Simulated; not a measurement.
Cs2VHO4:
Space group Cmc2₁ (No. 36); a = 5.355 Å, b = 13.446 Å, c = 8.712 Å, α = β = γ = 90.00°

| atom | site | symmetry | x | y | z |
|---|---|---|---|---|---|
| Cs | 4a | m.. | 0.0000 | 0.6344 | 0.4394 |
| Cs | 4a | m.. | 0.0000 | 0.0544 | 0.1131 |
| V | 4a | m.. | 0.0000 | 0.3307 | 0.3755 |
| H | 4a | m.. | 0.0000 | 0.1298 | 0.7886 |
| O | 4a | m.. | 0.0000 | 0.6321 | 0.0588 |
| O | 8b | 1 | 0.2738 | 0.3771 | 0.2888 |
| O | 4a | m.. | 0.0000 | 0.2062 | 0.3680 |
(The calculation used a cell of 16 atoms; values per cell refer to that cell.)

Relaxed at zero pressure with r²SCAN (plane waves, PAW).

Question: The volume is lowered by 6 % and shape and atoms relax at that volume. What pressure results, and how do the axes share the change?

Answer: 0.9 GPa; a 0.7 %, b -4.5 %, c -2.2 %; the energy rises by 3 meV/atom.

Question: The gap sampled on the k-mesh is 4.09 eV before. And after?

Answer: 4.06 eV.

Question: Give the new structure.

Answer: 
Space group Cmc2₁ (No. 36); a = 5.3909 Å, b = 12.8421 Å, c = 8.5161 Å, α = β = γ = 90.00°

| atom | site | symmetry | x | y | z |
|---|---|---|---|---|---|
| Cs | 4a | m.. | 0.0000 | 0.6257 | 0.4331 |
| Cs | 4a | m.. | 0.0000 | 0.0496 | 0.1069 |
| V | 4a | m.. | 0.0000 | 0.3232 | 0.3784 |
| H | 4a | m.. | 0.0000 | 0.1412 | 0.7846 |
| O | 4a | m.. | 0.0000 | 0.6274 | 0.0602 |
| O | 8b | 1 | 0.2744 | 0.3659 | 0.2855 |
| O | 4a | m.. | 0.0000 | 0.1932 | 0.3867 |

The phase is kept; no other phase was compared at this pressure.

Space group Cmc2_1. The first step of the workflow began from a Materials Project structure, measured or hypothetical; the Crystallography Open Database copy checked does not list it. Its standing as an ambient phase is unchecked. The cell was relaxed with r²SCAN under the symmetry of its start; its stability against distortions is not shown here. No spin polarisation was allowed. No Hubbard U is applied. Scalar-relativistic: spin–orbit coupling is off unless named, which matters more the heavier the elements.

Potentials: the later of the program's two PAW sets.
